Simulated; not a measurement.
NbN:
```xyz
2
Lattice="0.0000 2.2057 2.2057 2.2057 0.0000 2.2057 2.2057 2.2057 0.0000" Properties=species:S:1:pos:R:3 pbc="T T T"
N      0.0000     0.0000     0.0000
Nb     2.2057     2.2057     2.2057
```

Relaxed with r²SCAN. Special points in fractions of this cell's reciprocal vectors: Γ (0.000, 0.000, 0.000); X (0.500, 0.000, 0.500); U (0.625, 0.250, 0.625); K (0.375, 0.375, 0.750); L (0.500, 0.500, 0.500); W (0.500, 0.250, 0.750).

List the band energies nearest the Fermi level at these points for r²SCAN with spin–orbit coupling in a plane-wave PAW code.

In eV from the Fermi level; about four levels below and three above (degenerate sets whole), none deeper than 8.9 eV; … stands for higher levels left out; points with the same levels are listed once.

```csv
k,below,above
Γ,-0.01 -0.01 -0.01 -0.01,…
X,-4.33 -4.33 -4.21 -4.21,1.73 1.73 2.73 2.73
U,-5.90 -5.90 -1.91 -1.91,2.00 2.00 2.22 2.22
L,-7.35 -7.35 -7.33 -7.33,1.49 1.49 1.51 1.51
W,-0.11 -0.11 -0.06 -0.06,2.79 2.79 3.56 3.56
```

Space group Fm-3m (rock salt). The cell was relaxed with r²SCAN under the symmetry of its start; of distortions, only those at the zone centre were tested. No spin polarisation was allowed.

Potentials: the later of the program's two PAW sets.
